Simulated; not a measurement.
## A decomposition energy, worked out: ZrWS3

Method: DFT PBE, scalar-relativistic, plane waves, PAW. All cells share a 420 eV cutoff and Γ-centred k meshes spaced at most about 0.3 Å⁻¹ (about 0.25 or finer for metals, 2π included). No spin polarisation.

Formation energies are uncorrected and refer to the elements' standard structures at the same level.

Temperature and zero-point effects are left out. No dispersion correction is applied, so the spacing and binding between layers, chains or molecules are poorly described (WS2 P6_3/mmc, ZrS2 P-3m1). Spin–orbit coupling, which can matter for W, is left out. The reference form of S is held partly by dispersion forces, which this level lacks.

A trial structure of ZrWS3 (reached from: random cell; relaxed: space group P-6m2 (No. 187), a = 3.841 Å, c = 7.984 Å) has a formation energy of -0.753 eV/atom. At its composition the lowest mixture among the elements and 10 reference phases computed alike (others may be missing) consists of these:

| phase | source | ΔE_f (eV/atom) |
| --- | --- | --- |
| W (solid) | element | 0.000 |
| WS2 (P6_3/mmc) | Materials Project | -0.833 |
| ZrS2 (P-3m1) | COD | -1.566 |

**Question.** Write the balanced decomposition and find its energy per atom, per formula unit and per mole of formula units.

**Answer.** Balancing Zr, W and S gives 2 ZrWS3 → W + WS2 + 2 ZrS2. The left side holds 10 atoms, and the products take 1/10 (W), 3/10 (WS2) and 6/10 (ZrS2) of them. The mixture therefore lies at 1/10 × (0.000) + 3/10 × (-0.833) + 6/10 × (-1.566) = -1.190 eV/atom. The reaction energy is -1.190 − (-0.753) = -0.437 eV/atom. Times 5 atoms that is -2.185 eV per ZrWS3, and times 96.485 it is -211 kJ per mole of ZrWS3. Decomposition is downhill, so the trial structure is unstable against this mixture.
